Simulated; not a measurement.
A starting guess for SiRh:

```
CELL_PARAMETERS angstrom
      3.72217     0.00000     0.00000
     -1.86109     3.22350     0.00000
      0.00000     0.00000     5.18780
ATOMIC_POSITIONS crystal
  Rh 0.00000 0.00000 0.00000
  Rh 0.00000 0.00000 0.50000
  Si 0.33333 0.66667 0.25000
  Si 0.66667 0.33333 0.75000
```

Question: What pressure does PBE (plane waves, PAW) find here?

Answer: -4.2 GPa.

Question: Cell and atoms are relaxed under the start's symmetry. What changes?

Answer: The volume shrinks by 4.6 % and the energy changes by -97 meV/atom; space group P6_3/mmc. Structure at the end of this first relaxation, on a coarse k-mesh:
```
CELL_PARAMETERS angstrom
      3.52865     0.00000     0.00000
     -1.76433     3.05590     0.00000
      0.00000     0.00000     5.50951
ATOMIC_POSITIONS crystal
  Rh 0.00000 0.00000 0.00000
  Rh 0.00000 0.00000 0.50000
  Si 0.33333 0.66667 0.25000
  Si 0.66667 0.33333 0.75000
```

The cell is a constructed one: a structure type filled with these elements; neither database checked (COD, Materials Project) lists it. COD files the formula under space group No. 14, so this cell is another polymorph or a model. Its standing as an ambient phase is unchecked. The PBE relaxation kept the symmetry of its start; its stability against distortions is not shown here. No spin polarisation was allowed.

Potentials: the later of the program's two PAW sets.
